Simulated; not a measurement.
**Is this ZnCdSe₄S₂ stable against decomposition?**

The calculation used DFT PBE, scalar-relativistic, plane waves, PAW. All cells share a 420 eV cutoff and Γ-centred k meshes spaced about 0.3 Å⁻¹ or finer (0.25 for metals, 2π included). No spin polarisation.

Formation energies are uncorrected and refer to the elements' standard structures at the same level.

Temperature and zero-point effects are left out. No dispersion correction is applied, so the spacing and binding between layers, chains or molecules are poorly described (ZnCdSe4S2 Pm). The reference forms of S and Se are held partly by dispersion forces, which this level lacks.

The competitors are the elements and 20 reference phases of this chemical system (from databases or known types, among them Cd2S, Cd2SeS, CdS, CdS2, CdSe, CdSe2, Zn2SeS, Zn3Cd), relaxed at the same level; other known phases may be missing.

The candidate was reached from: a cell proposed by chemical analogy.

```xyz
8
Lattice="6.4842 0.0000 0.0000 0.0000 3.8697 0.0000 -0.7356 0.0000 8.7264" Properties=species:S:1:pos:R:3 pbc="T T T"
Zn    0.6536    0.0000    4.4328
Cd    4.0851    1.9348    3.9215
Se    4.2511    0.0000    1.6386
Se   -0.0657    0.0000    0.9364
Se    1.5817    1.9348    7.3251
Se   -0.5896    1.9348    7.7341
S     5.0434    0.0000    5.3487
S     1.5507    1.9348    3.5683
```

The lowest competing mixture at this composition:

```tsv
phase	space group	source	share of atoms	ΔE_f (eV/atom)
Se	-	element	0.5000	0.000
CdS	P6_3mc (No. 186)	COD	0.2500	-0.660
ZnS	F-43m (No. 216)	COD	0.2500	-0.822
```

Task: What are the hull's energy here, the candidate's formation energy and its margin?

Result: The hull lies at -0.370 eV/atom, the weighted sum of the last column. The candidate has -0.144 eV/atom, which is 0.23 eV/atom above it. A phase this far over the hull is unlikely to be made. It holds Se–Se pairs (shortest 2.21 Å).
